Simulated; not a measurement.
Data:

InIr₃N:
```
InIr3N
1.0
    4.11154     0.00000     0.00000
    0.00000     4.11154     0.00000
    0.00000     0.00000     4.11154
In Ir N
1 3 1
Direct
  0.00000   0.00000   0.00000
  0.00000   0.50000   0.50000
  0.50000   0.00000   0.50000
  0.50000   0.50000   0.00000
  0.50000   0.50000   0.50000
```

This is the PBEsol-relaxed structure.

Q: All from PBEsol (plane waves, PAW), unless another level is named. Give the electronic character.

A: metallic (no gap).

Q: Predict the formation energy from the elements (no fitted shifts).

A: 0.51 eV/atom.

Q: And the density of states at the Fermi level?

A: 0.90 states/eV per atom (mean over ±0.08 eV).

Q: Give the gap with spin–orbit coupling.

A: none (metallic).

Space group Pm-3m (anti-perovskite). The start of the workflow was typed in or built on a structure type; neither database checked (COD, Materials Project) lists it. Whether it is the stable phase at ambient conditions was not checked. Symmetry was held in the PBEsol relaxation. At this level the phase is dynamically unstable (imaginary phonons). The workflow began spin-polarised and lost its moments. Its formation energy is positive at this level, so the cell may be metastable or incomplete. The references are the lowest solids computed at this level, not always the standard phases (solids in place of the gases). Scalar-relativistic: spin–orbit coupling is off unless named, which matters more the heavier the elements.

Potentials: the later of the program's two PAW sets.
